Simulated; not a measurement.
ZrCl$_{4}$:
Space group P2/c (No. 13); a = 6.365 Å, b = 7.477 Å, c = 6.278 Å, α = γ = 90.00°, β = 108.90°

```
atom  site  symmetry       x       y       z
----  ----  --------  ------  ------  ------
Zr      2e         2  0.0000  0.1697  0.2500
Cl      4g         1  0.2557  0.3664  0.4810
Cl      4g         1  0.2269  0.1062  0.9994
```

Relaxed with r²SCAN+D4.

### Question
Decompose the optical modes at the zone centre into irreducible representations, and say which are infrared and Raman allowed.

### Answer
Point group 2/m: Γ_opt = 7Ag + 6Au + 8Bg + 6Bu. Infrared: Au, Bu. Raman: Ag, Bg.

### Question
Assign frequencies (DFPT, DFT-r²SCAN+D4 with PAW potentials; without the LO–TO term).

### Answer
Bg 42, Bu 51, Bg 76, Ag 76, Au 83, Bg 88, Bu 93, Ag 93, Bg 102, Bu 118, Au 125, Ag 127, Ag 137, Bg 145, Au 151, Bu 177, Bg 196, Ag 210, Au 211, Ag 282, Bu 283, Au 286, Bg 303, Au 384, Bg 393, Bu 397, Ag 406 cm⁻¹.

Subscripts of B labels follow the axes of the standard setting.

The first step of the workflow began from a Materials Project structure, measured or hypothetical; the Crystallography Open Database files this formula in space group No. 13, but the cells were not matched. Its standing as an ambient phase is unchecked. Symmetry was held in the r²SCAN+D4 relaxation; its stability against distortions is not shown here. No spin polarisation was allowed.

Potentials: the earlier of the program's two PAW sets. The files were generated under PBE; for other functionals the program regenerates the frozen cores, and for LDA and PBEsol the local potential too.
